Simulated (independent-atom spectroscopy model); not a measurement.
Angle-resolved photoemission from 1.4 nm Ti on Si

Model calculation of the angle-resolved photoelectron peak ratio of a uniform film on a substrate, with effective attenuation lengths from TPP-2M inelastic mean free paths (nominal band gaps) corrected for elastic scattering by the single-scattering albedo, Dirac-Hartree-Slater cross sections, magic-angle geometry in the dipole approximation. Angles are from the surface normal. Film Ti (4.5 g/cm³) on Si (2.33 g/cm³), photon energy 1486.7 eV, peaks Ti 2p3/2 (film) and Si 2s (substrate).

Attenuation lengths: 1.83 nm for the film peak in the film, 2.29 nm for the substrate peak in the film and 2.75 nm in the substrate.

The ratio is R = R∞·[1 − exp(−d/(L_f cos θ))]/exp(−d/(L_s cos θ)), with L_f and L_s the first two lengths and R∞ = 4.012 the ratio of the bulk signals, which holds the third.

```tsv
emission angle (°)	film/substrate ratio
0	3.96
10	4.04
20	4.29
30	4.77
40	5.64
45	6.30
50	7.24
55	8.59
```
